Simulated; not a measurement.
CdTe (wurtzite, P6_3mc), a = b = 4.5835 Å, c = 7.5153 Å, α = β = 90.00°, γ = 120.00°.

Relaxed with PBEsol.

Q: Which orbitals make up the states near the band edges in plane-wave PAW PBEsol?

A: Top 1 eV of the valence band: Te 5p 91 %. Bottom 1 eV of the conduction band: Cd 5s 53 %, Te 5p 26 %, Te 5s 17 %. Projections are on Löwdin-orthogonalised atomic valence shells; empty p or d shells of many metals are not among them.

Q: Tabulate the density of states.

A: States/eV per cell of 4 atoms, in 0.25 eV bins, energy from the valence-band maximum.

| E (eV) | total | Te 5p | Cd 4d | Cd 5s |
|---|---|---|---|---|
| -7.85 | 7.84 | 0.10 | 7.39 | 0.12 |
| -7.60 | 8.82 | 0.09 | 7.52 | 0.15 |
| -7.35 | 1.00 | 0.00 | 0.83 | 0.00 |
| -7.10 | 0.00 | 0.00 | 0.00 | 0.00 |
| -6.85 | 0.00 | 0.00 | 0.00 | 0.00 |
| -6.60 | 0.00 | 0.00 | 0.00 | 0.00 |
| -6.35 | 0.00 | 0.00 | 0.00 | 0.00 |
| -6.10 | 0.00 | 0.00 | 0.00 | 0.00 |
| -5.85 | 0.00 | 0.00 | 0.00 | 0.00 |
| -5.60 | 0.00 | 0.00 | 0.00 | 0.00 |
| -5.35 | 0.00 | 0.00 | 0.00 | 0.00 |
| -5.10 | 0.00 | 0.00 | 0.00 | 0.00 |
| -4.85 | 0.00 | 0.00 | 0.00 | 0.00 |
| -4.60 | 0.00 | 0.00 | 0.00 | 0.00 |
| -4.35 | 3.74 | 2.17 | 0.04 | 1.45 |
| -4.10 | 4.07 | 2.35 | 0.07 | 1.49 |
| -3.85 | 2.57 | 1.49 | 0.07 | 0.84 |
| -3.60 | 1.54 | 0.89 | 0.05 | 0.45 |
| -3.35 | 1.04 | 0.60 | 0.04 | 0.28 |
| -3.10 | 0.79 | 0.47 | 0.03 | 0.20 |
| -2.85 | 1.09 | 0.82 | 0.03 | 0.15 |
| -2.60 | 2.55 | 2.18 | 0.06 | 0.16 |
| -2.35 | 2.22 | 1.90 | 0.06 | 0.13 |
| -2.10 | 3.17 | 2.80 | 0.08 | 0.11 |
| -1.85 | 3.49 | 3.11 | 0.09 | 0.09 |
| -1.60 | 4.07 | 3.65 | 0.11 | 0.08 |
| -1.35 | 5.04 | 4.55 | 0.15 | 0.06 |
| -1.10 | 5.28 | 4.79 | 0.17 | 0.05 |
| -0.85 | 3.64 | 3.31 | 0.13 | 0.03 |
| -0.60 | 2.07 | 1.89 | 0.08 | 0.01 |
| -0.35 | 1.23 | 1.13 | 0.05 | 0.00 |
| -0.10 | 0.38 | 0.35 | 0.02 | 0.00 |
| 0.15 | 0.00 | 0.00 | 0.00 | 0.00 |
| 0.40 | 0.00 | 0.00 | 0.00 | 0.00 |
| 0.65 | 0.00 | 0.00 | 0.00 | 0.00 |
| 0.90 | 0.00 | 0.00 | 0.00 | 0.00 |
| 1.15 | 0.02 | 0.00 | 0.00 | 0.01 |
| 1.40 | 0.05 | 0.01 | 0.00 | 0.03 |
| 1.65 | 0.13 | 0.04 | 0.00 | 0.06 |
| 1.90 | 0.30 | 0.09 | 0.00 | 0.15 |
| 2.15 | 1.15 | 0.31 | 0.00 | 0.51 |
| 2.40 | 2.99 | 0.81 | 0.01 | 1.21 |
| 2.65 | 4.04 | 1.14 | 0.01 | 1.59 |
| 2.90 | 3.56 | 1.05 | 0.01 | 1.38 |
| 3.15 | 1.81 | 0.56 | 0.00 | 0.69 |
| 3.40 | 1.33 | 0.39 | 0.00 | 0.44 |
| 3.65 | 0.61 | 0.17 | 0.00 | 0.18 |
| 3.90 | 1.63 | 0.24 | 0.00 | 0.22 |
| 4.15 | 5.59 | 0.46 | 0.01 | 0.35 |
| 4.40 | 3.14 | 0.26 | 0.01 | 0.22 |
| 4.65 | 3.45 | 0.27 | 0.00 | 0.24 |
| 4.90 | 2.27 | 0.14 | 0.00 | 0.10 |

The first step of the workflow began from a Materials Project structure, measured or hypothetical; the Crystallography Open Database copy checked does not list it. It is not the phase usual at ambient conditions (space group No. 216). The cell was relaxed with PBEsol under the symmetry of its start; its stability against distortions is not shown here. Spin–orbit coupling is left out wherever it is not named.

Potentials: the earlier of the program's two PAW sets. The files were generated under PBE; for other functionals the program regenerates the frozen cores, and for LDA and PBEsol the local potential too.
